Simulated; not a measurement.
Data:

K$_{2}$PtCl$_{4}$:
```
CELL_PARAMETERS angstrom
      7.10398     0.00000     0.00000
      0.00000     7.10398     0.00000
      0.00000     0.00000     4.21440
ATOMIC_POSITIONS crystal
  K  0.00000 0.50000 0.50000
  K  0.50000 0.00000 0.50000
  Pt 0.00000 0.00000 0.00000
  Cl 0.22967 0.77033 0.00000
  Cl 0.77033 0.22967 0.00000
  Cl 0.22967 0.22967 0.00000
  Cl 0.77033 0.77033 0.00000
```

This is the HSE06-relaxed structure.

Problem. All from the unnamed program at the HSE06 level (PAW), unless another level is named. Estimate the band gap.

Solution. 3.47 eV (smallest direct gap 3.50 eV).

Problem. Predict the conduction-band minimum.

Solution. at M.

Problem. Next, the valence-band maximum?

Solution. at X.

Space group P4/mmm. The first step of the workflow began from a Materials Project structure, measured or hypothetical; the Crystallography Open Database files this formula in space group No. 123, but the cells were not matched. Its standing as an ambient phase is unchecked. Symmetry was held in the HSE06 relaxation; its stability against distortions is not shown here. The run is not spin-polarised. The hybrid was solved on a coarse mesh, the path and, where they were found, the r²SCAN edge points; its band edges are the extreme levels among these. Scalar-relativistic: spin–orbit coupling is off unless named, which matters more the heavier the elements.

Potentials: the later of the program's two PAW sets.
